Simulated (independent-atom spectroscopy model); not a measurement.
# PbS: X-ray fluorescence

Material: PbS, density 7.6 g/cm³ (nominal value). Simulated primary fluorescence of a thick homogeneous sample (Sherman equation, xraylib cascade cross sections); no secondary enhancement or detector response. Only a fixed set of main lines is modelled (Kα, Kβ; from Sc Lℓ, Lη, Lα, Lβ1-4,6,15, Lγ1-3; from Gd Mα and Mβ, which are rough), and Siegbahn partners within 80 eV are merged at their weighted mean. Lines under 1 keV or 0.3 % are left out.

Conditions: 22.163 keV photons, incidence 60°, take-off 40° from the surface.

```
energy (keV)  assignment  relative intensity  depth (μm)
       2.347    Pb Mα1,2                 2.9        0.98
       2.444       Pb Mβ                 1.8         1.1
       9.184       Pb Lℓ                 4.5         4.4
      10.450      Pb Lα2                11.2         5.6
      10.551      Pb Lα1               100.0         5.7
      11.349       Pb Lη                 2.0         6.5
      12.142      Pb Lβ6                 1.8         7.3
      12.307      Pb Lβ4                 8.3         7.4
      12.614      Pb Lβ1                86.0         7.7
      12.620   Pb Lβ2,15                28.8         7.7
      12.794      Pb Lβ3                 9.6         7.9
      14.765      Pb Lγ1                13.2         5.8
      15.097      Pb Lγ2                 1.7         6.0
      15.216      Pb Lγ3                 1.7         4.9
```

The depth is the 1/e sampling depth of each line in this geometry.

No peak is listed for S: its lines are not excited, lie outside the range or fall under the cut.
